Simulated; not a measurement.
RbI:
```
CELL_PARAMETERS angstrom
      0.00000     3.74405     3.74405
      3.74405     0.00000     3.74405
      3.74405     3.74405     0.00000
ATOMIC_POSITIONS crystal
  Rb 0.00000 0.00000 0.00000
  I  0.50000 0.50000 0.50000
```

Relaxed with PBE.

### Question
Map the electron localisation function on the plane through (0.000, 0.000, 0.000) spanned by u = [1, 0, 0] and v = [0, 1, -1] in lattice vectors, from plane-wave PAW PBE.

### Answer
x is the fraction of u, y of v (the angle between them is 90°; rows are the nearest grid lines); atoms in the plane: Rb at (0.00, 0.00), I at (0.50, 0.50).
```
y \ x   0.000  0.0769  0.192  0.269  0.346  0.462  0.538  0.654  0.731  0.808  0.923   1.00
------  -----  ------  -----  -----  -----  -----  -----  -----  -----  -----  -----  -----
1.00    0.009   0.548  0.838  0.296  0.014  0.012  0.012  0.014  0.296  0.838  0.548  0.009
0.923   0.554   0.806  0.781  0.146  0.017  0.087  0.087  0.017  0.146  0.781  0.806  0.554
0.846   0.879   0.869  0.373  0.035  0.119  0.565  0.565  0.119  0.035  0.373  0.869  0.879
0.769   0.662   0.500  0.043  0.135  0.631  0.785  0.785  0.631  0.135  0.043  0.500  0.662
0.692   0.059   0.031  0.130  0.655  0.786  0.686  0.686  0.786  0.655  0.130  0.031  0.059
0.615   0.008   0.027  0.579  0.790  0.681  0.492  0.492  0.681  0.790  0.579  0.027  0.008
0.538   0.012   0.087  0.714  0.769  0.619  0.160  0.160  0.619  0.769  0.714  0.087  0.012
0.462   0.012   0.087  0.714  0.769  0.619  0.160  0.160  0.619  0.769  0.714  0.087  0.012
0.385   0.008   0.027  0.579  0.790  0.681  0.492  0.492  0.681  0.790  0.579  0.027  0.008
0.308   0.059   0.031  0.130  0.655  0.786  0.686  0.686  0.786  0.655  0.130  0.031  0.059
0.231   0.662   0.500  0.043  0.135  0.631  0.785  0.785  0.631  0.135  0.043  0.500  0.662
0.154   0.879   0.869  0.373  0.035  0.119  0.565  0.565  0.119  0.035  0.373  0.869  0.879
0.0769  0.554   0.806  0.781  0.146  0.017  0.087  0.087  0.017  0.146  0.781  0.806  0.554
0.000   0.009   0.548  0.838  0.296  0.014  0.012  0.012  0.014  0.296  0.838  0.548  0.009
```

The density is the valence pseudo-density with augmentation charge, so density and ELF within about 1 Å of a nucleus are not all-electron values.

Space group Fm-3m (rock salt). The cell was relaxed with PBE under the symmetry of its start; phonons on a q-mesh show no instability. Scalar-relativistic: spin–orbit coupling is off unless named, which matters more the heavier the elements.

Potentials: the later of the program's two PAW sets.
